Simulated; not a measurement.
## Does relaxation matter for the field gradients of SiC with Sn replacing C?

Start: a supercell of SiC (space group P6_3mc) built from a COD entry (the entry's cell lengths or inner coordinates differ somewhat from later room-temperature determinations), with all atoms left at the host's positions.

Space group P3m1 (No. 156); a = 6.1900, c = 15.1700 Å, γ = 120.00°.

| site | Wyckoff | site symmetry | x | y | z |
| --- | --- | --- | --- | --- | --- |
| Si1 | 1a | 3m. | 0.0000 | 0.0000 | 0.1250 |
| Si2 | 3d | .m. | 0.0000 | 0.5000 | 0.1250 |
| Si5 | 1a | 3m. | 0.0000 | 0.0000 | 0.6250 |
| Si6 | 3d | .m. | 0.0000 | 0.5000 | 0.6250 |
| Si9 | 3d | .m. | 0.1667 | 0.3333 | 0.2917 |
| Si11 | 1c | 3m. | 0.6667 | 0.3333 | 0.2917 |
| Si13 | 3d | .m. | 0.3333 | 0.1667 | 0.7917 |
| Si14 | 1b | 3m. | 0.3333 | 0.6667 | 0.7917 |
| Si17 | 3d | .m. | 0.1667 | 0.3333 | 0.9583 |
| Si19 | 1c | 3m. | 0.6667 | 0.3333 | 0.9583 |
| Si21 | 3d | .m. | 0.3333 | 0.1667 | 0.4583 |
| Si22 | 1b | 3m. | 0.3333 | 0.6667 | 0.4583 |
| Sn | 1a | 3m. | 0.0000 | 0.0000 | 0.0000 |
| C26 | 3d | .m. | 0.0000 | 0.5000 | 0.0000 |
| C29 | 1a | 3m. | 0.0000 | 0.0000 | 0.5000 |
| C30 | 3d | .m. | 0.0000 | 0.5000 | 0.5000 |
| C33 | 3d | .m. | 0.1667 | 0.3333 | 0.1667 |
| C35 | 1c | 3m. | 0.6667 | 0.3333 | 0.1667 |
| C37 | 3d | .m. | 0.3333 | 0.1667 | 0.6667 |
| C38 | 1b | 3m. | 0.3333 | 0.6667 | 0.6667 |
| C41 | 3d | .m. | 0.1667 | 0.3333 | 0.8333 |
| C43 | 1c | 3m. | 0.6667 | 0.3333 | 0.8333 |
| C45 | 3d | .m. | 0.3333 | 0.1667 | 0.3333 |
| C46 | 1b | 3m. | 0.3333 | 0.6667 | 0.3333 |

One atom of each set is listed.

Computed with an electronic-structure code: DFT, PBE, plane waves and PAW, scalar-relativistic, 420 eV cutoff, Γ-centred 4×4×2 k-points, Fermi–Dirac smearing 0.01 eV.

The largest force at the start is 19 eV/Å. Relaxing the ions at fixed cell moves them by 0.484 Å at most (atom 18, Si) and 0.158 Å rms.

| site | moved (Å) | first shell before | first shell after | V_zz before (10²¹ V/m²) | η before |
| --- | --- | --- | --- | --- | --- |
| Si1 | 0.437 | 3 C at 1.90 Å, 1 Sn at 1.90 Å | 3 C at 1.87 Å, 1 Sn at 2.33 Å | -5.23 | 0.00 |
| Si2 | 0.063 | 4 C at 1.90 Å | 4 C at 1.89–1.90 Å | -0.12 | 0.55 |
| Si6 | 0.040 | 4 C at 1.90 Å | 4 C at 1.87–1.89 Å | -0.18 | 0.41 |
| Si9 | 0.107 | 4 C at 1.90 Å | 4 C at 1.86–1.89 Å | 0.14 | 0.49 |
| Si13 | 0.054 | 4 C at 1.90 Å | 4 C at 1.88–1.91 Å | -0.080 | 0.90 |
| Si14 | 0.181 | 4 C at 1.90 Å | 4 C at 1.84–1.87 Å | 0.34 | 0.00 |
| Si17 | 0.484 | 3 C at 1.90 Å, 1 Sn at 1.90 Å | 3 C at 1.86–1.90 Å, 2 Si at 2.37 Å; also 1 Sn at 2.37 Å | -4.93 | 0.07 |
| Si19 | 0.010 | 4 C at 1.90 Å | 4 C at 1.87–1.91 Å | 0.16 | 0.00 |
| Sn | 0.005 | 4 Si at 1.90 Å | 4 Si at 2.33–2.37 Å | 2.93 | 0.00 |
| C26 | 0.074 | 4 Si at 1.90 Å | 4 Si at 1.87–1.90 Å | -0.32 | 0.80 |
| C33 | 0.149 | 4 Si at 1.90 Å | 4 Si at 1.86–1.89 Å | -0.12 | 0.66 |
| C46 | 0.117 | 4 Si at 1.90 Å | 4 Si at 1.84–1.87 Å | 0.022 | 0.00 |

**Question.** What are V_zz and η after the relaxation?

**Answer.** 

```
site  V_zz after  η after  change of V_zz
 Si1       -0.78     0.00           +4.45
 Si2       -0.62     0.53               –
 Si6       -0.56     0.34           -0.38
 Si9        0.42     0.81               –
Si13        0.41     0.02           +0.49
Si14       -0.52     0.00           -0.86
Si17        2.17     0.88               –
Si19       -0.13     0.00           -0.29
  Sn       -26.4     0.00          -29.36
 C26       -0.57     0.50               –
 C33        0.71     0.90               –
 C46       -0.50     0.00           -0.52
```

The largest change of V_zz along a kept axis is on Sn, from 2.93 to -26.4. In per cent, |V_zz| changes by -85 on Si (all sites that start above 2, bar those whose gradient vanishes or changes sign or whose main axis turns by over 40°). On C30, C41 (not in the table) V_xx and V_yy change places (or their axes turn by over 50°), so the two values of η hide a larger change. V_zz changes sign on Sn (same axis), Si14 (same axis), Si19 (same axis), Si13 (axis turned by 14°), C46 (same axis), C30 (same axis), Si22 (same axis), C37 (axis turned by 15°) and 1 more site (not all in the table). On Si17, C26, Si9, Si2, C33, Si21 (not all in the table) the largest principal value lies along another axis in the second run, so the two V_zz can't be compared directly. The table leaves out 12 of the 24 sites, with |V_zz| up to 0.64; their tensors move by 0.62 at most along any direction. The statements above cover all sites. The electronic state changes along with the positions (the gap closes), so the changes aren't those of geometry alone. The host's own positions weren't relaxed first, so part of the change far from the defect can be the host's relaxation.

The defect repeats with the cell of 48 atoms, so it feels its images: sites between two images don't show the values beside a lone defect, and zeros or small values of η there can come from the images' arrangement. C and Si carry a gradient in the pure host already, so the values there aren't the defect's effect alone.
Before: Without spin–orbit coupling (the program notes it for Sn) the gradients can shift by some per cent, and by up to a factor of two, as the program warns. The cell keeps the host's lattice, where the PBE pressure is 18 GPa. The neighbours have not yet relaxed around the defect (largest force 19 eV/Å), so the values at and beside it are those of a strained start, not of the defect in a real crystal.
After: The run isn't spin-polarised, and a state with spin may lie lower. The relaxation keeps the site symmetry 3m of the start, so the impurity can move only along its axis; a distortion that would localise the partly filled state isn't explored. The defect cell has no gap above 0.1 eV on its mesh, so the values can hang on the smearing and the k-mesh. Without spin–orbit coupling (the program notes it for Sn) the gradients can shift by some per cent, and by up to a factor of two, as the program warns. The cell keeps the host's lattice, where the PBE pressure is 10 GPa.

Run times: of two timed runs behind this (inputs of 48 atoms), the shorter took 1.8 min of wall time and the longer 15 min, on one thread of Arm Neoverse V1. Launch command: `dft run input.yaml --threads 1 --pin off --max-ram 3072MiB --backend cpu --events-out ev --progress --plain --runs-dir out`. The machines were shared, so the times are rough. The program was a development build.
